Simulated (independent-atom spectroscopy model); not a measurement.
## Ba₂RuO₄: microprobe k-ratios

Material: Ba₂RuO₄, density 6.731 g/cm³ (from a DFT-relaxed cell). k-ratios are calculated against notional pure-element standards by Monte Carlo with 8000 tracks; absorption is included, secondary fluorescence is not, and H to Be give no line. Absorption of lines under 1 keV comes from tables that are poor there, so their k-ratios are uncertain by tens of per cent; lines near an edge of the matrix are ill-defined too.

Beam 15 keV at normal incidence, take-off angle 40°.

```
 line  mass share (%)  k-ratio  k / mass fraction  escaping fraction  mean depth (nm)
Ba Lα            62.5    0.554               0.89               0.91              220
Ru Lα            23.0    0.206               0.90               0.78              250
 O Kα            14.6   0.0730               0.50               0.25              290
```

Run: 0.61 s of CPU time on 1 thread of Intel(R) Xeon(R) Processor @ 2.60GHz (shared host), peak memory 0.87 GiB. The time includes the standards where they had not yet been cached.
